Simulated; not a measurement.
Input:

BeTe:
```yaml
crystal:
  lattice:
    - [3.36105, 0.00000, 0.00000]
    - [0.00000, 3.36105, 0.00000]
    - [0.00000, 0.00000, 3.36105]
  atoms:
    - { symbol: Be, position: [0.00000, 0.00000, 0.00000] }
    - { symbol: Te, position: [0.50000, 0.50000, 0.50000] }
```

This is the PBE-relaxed structure.

Problem. All from PBE (plane waves, PAW), unless another level is named. Predict the electronic character.

Solution. metallic (no gap).

Problem. What about the density of states at the Fermi level?

Solution. 0.51 states/eV per atom (mean over ±0.08 eV).

Problem. What about the formation energy from the elements (no fitted shifts)?

Solution. 0.77 eV/atom.

Space group Pm-3m (CsCl type). The cell is a constructed one: a structure type filled with these elements; neither database checked (COD, Materials Project) lists it. COD files the formula under space group No. 216, so this cell is another polymorph or a model. Its standing as an ambient phase is unchecked. The PBE relaxation kept the symmetry of its start; its stability against distortions is not shown here. The references are the lowest solids computed at this level, not always the standard phases. Scalar-relativistic: spin–orbit coupling is off unless named, which matters more the heavier the elements.

Potentials: the later of the program's two PAW sets.
